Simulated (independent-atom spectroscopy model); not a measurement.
**Angle-resolved photoemission from 1.2 nm Nb₂O₅ on SrTiO₃**

Model calculation of the angle-resolved photoelectron peak ratio of a uniform film on a substrate, with effective attenuation lengths from TPP-2M inelastic mean free paths (nominal band gaps) corrected for elastic scattering by the single-scattering albedo, Dirac-Hartree-Slater cross sections, magic-angle geometry in the dipole approximation. Angles are from the surface normal. Film Nb₂O₅ (4.4 g/cm³) on SrTiO₃ (5.12 g/cm³), photon energy 1486.7 eV, peaks Nb 3p3/2 (film) and Ti 2p3/2 (substrate).

Attenuation lengths: 1.94 nm for the film peak in the film, 1.80 nm for the substrate peak in the film and 1.69 nm in the substrate.

The ratio is R = R∞·[1 − exp(−d/(L_f cos θ))]/exp(−d/(L_s cos θ)), with L_f and L_s the first two lengths and R∞ = 1.486 the ratio of the bulk signals, which holds the third.

| emission angle (°) | film/substrate ratio |
| --- | --- |
| 0 | 1.34 |
| 10 | 1.36 |
| 20 | 1.46 |
| 30 | 1.64 |
| 40 | 1.97 |
| 45 | 2.22 |
| 50 | 2.59 |
| 55 | 3.13 |
